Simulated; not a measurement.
## Step by step: ThSiAu, relaxation of cell and atoms

Theory: DFT, r2SCAN, all-electron LAPW, scalar-relativistic.

Command: `dft run input.yaml --threads 1 --pin off --max-ram 3072MiB --backend cpu --events-out ev --progress --plain --runs-dir out` The run took about 290 s on 1 thread of a shared machine.

```yaml
crystal:
  lattice:
    - [4.3160590603, 0.0, 0.0]
    - [-2.1580295301, 3.7378167904, 0.0]
    - [0.0, 0.0, 4.2187957575]
  atoms:
    - { symbol: Th, position: [0.0, 0.0, 0.0] }
    - { symbol: Si, position: [0.3333333333, 0.6666666667, 0.5] }
    - { symbol: Au, position: [0.6666666667, 0.3333333333, 0.5] }
kpoints:
  mp_grid: { grid: [9, 9, 8] }
scf:
  occupations: { method: fermi_dirac, width: 0.05 }
hamiltonian:
  xc: r2scan
  pseudopotentials: { kind: all_electron, lapw: { basis_error: 0.001 } }
output:
  forces: true
  stress: true
relax:
  f_tol: 0.005
  max_steps: 80
  cell: {}
```

Spin–orbit coupling is left out, though it moves levels of the heavy atoms by tenths of an eV or more.

The geometry is COD entry 1510298, unchecked; take it as a test cell. The listed cell was then made from it by scaling, straining or moving an atom.

Each frame lists the cell vectors (Å), then Cartesian positions (Å); symmetry keeps all forces zero. Free energies count from the first step, -1244573.6747 eV.

The walk took 5 evaluations in all; steps that aren't listed are left out.

Step 1: E = 0.0 meV, P = -2.34 GPa

```
cell 4.3161 0.0000 0.0000 -2.1580 3.7378 0.0000 0.0000 0.0000 4.2188
Th    0.0000    0.0000    0.0000
Si    0.0000    2.4919    2.1094
Au    2.1580    1.2459    2.1094
```

Step 2:

```
cell 4.2659 0.0000 0.0000 -2.1329 3.6944 0.0000 0.0000 0.0000 4.1567
Th    0.0000    0.0000    0.0000
Si    0.0000    2.4629    2.0784
Au    2.1329    1.2315    2.0784
```

Task: Give the energy, pressure of step 2.

Result: E = +1.7 meV, P = 2.65 GPa, step rejected
```
Th    0.0000    0.0000    0.0000
Si    0.0000    2.4629    2.0784
Au    2.1329    1.2315    2.0784
```

Task: How does the relaxation end?

Result: It converges, with a = 4.284 Å, b = 4.284 Å, c = 4.207 Å, α = 90.00°, β = 90.00°, γ = 120.00° (conventional cell, space group P-6m2). The last solve (on a basis chosen afresh for the final cell, so its energy is not quite comparable) gives E = -9.6 meV, P = 0.00 GPa:
```
cell 4.2840 0.0000 0.0000 -2.1420 3.7101 0.0000 0.0000 0.0000 4.2069
Th    0.0000    0.0000    0.0000
Si    0.0000    2.4734    2.1035
Au    2.1420    1.2367    2.1035
```
